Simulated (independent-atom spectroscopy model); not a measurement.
# X-ray reflectivity of WSe₂ / GaAs / Sc / IrO₂ / Si

Simulated: specular X-ray reflectivity by Parratt recursion with Névot-Croce roughness and Henke factors; no beam divergence or background; θ is the grazing angle of incidence, not 2θ. Photon energy 8047.8 eV; layers from the top.

```
layer  density (g/cm³)  thickness (nm)  roughness of its top (nm)
 WSe₂             8.27            3.45                        0.6
 GaAs             4.53            1.73                        0.1
   Sc             2.62            2.76                       0.45
 IrO₂             11.2              37                       0.69
   Si             2.33       substrate                       0.64
```

```
θ (°)  log₁₀ R
 0.07    -0.01
 0.09    -0.01
 0.11    -0.02
 0.13    -0.02
 0.15    -0.03
 0.17    -0.03
 0.19    -0.04
 0.21    -0.04
 0.23    -0.05
 0.25    -0.06
 0.27    -0.07
 0.29    -0.08
 0.31    -0.10
 0.33    -0.13
 0.35    -0.19
 0.37    -0.28
 0.39    -0.45
 0.41    -0.68
 0.43    -0.76
 0.45    -0.87
 0.47    -0.77
 0.49    -0.94
 0.51    -0.95
 0.53    -0.83
 0.55    -1.00
 0.57    -1.17
 0.59    -1.02
 0.61    -1.04
 0.63    -1.31
 0.65    -1.46
 0.67    -1.31
 0.69    -1.34
 0.71    -1.65
 0.73    -1.97
 0.75    -1.81
 0.77    -1.77
 0.79    -2.04
 0.81    -2.72
 0.83    -2.73
 0.85    -2.44
```

The reflectivity stays below one half from 0.39° on. Away from its ends the grid shows 6 minima deeper than 0.02 in log₁₀ R, and log₁₀ R is -2.4 at 0.85°.
